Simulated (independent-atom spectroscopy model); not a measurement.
Simulated ion backscattering from a thin film (Rutherford cross sections with L'Ecuyer screening, mean atomic weights, no energy loss or resonances); ideal resolution, and atoms about as light as the ion give no peak. Conditions: 2 MeV ⁴He ions, scattering angle 170°.

Q: Which composition gives this spectrum?

```
energy (keV)  relative intensity
        1592                96.7
        1709                64.9
        1816               100.0
```

In this model the signal per atom, relative to the largest, is 0.215 for the peak at 1592, 0.433 for the peak at 1709, 1.00 for the peak at 1816.

A. Ho₂Ga₉Ru₃
B. HoGa₃Ru
C. Ho₂GaRu
D. Ho₂Ga₁₈Ru

A: A. Assignments: 1592 Ga, 1709 Ru, 1816 Ho. Intensity over signal per atom gives Ga 96.7/0.215 ≈ 450, Ru 64.9/0.433 ≈ 150, Ho 100.0/1.00 ≈ 100, in the ratio 9 : 3 : 2.
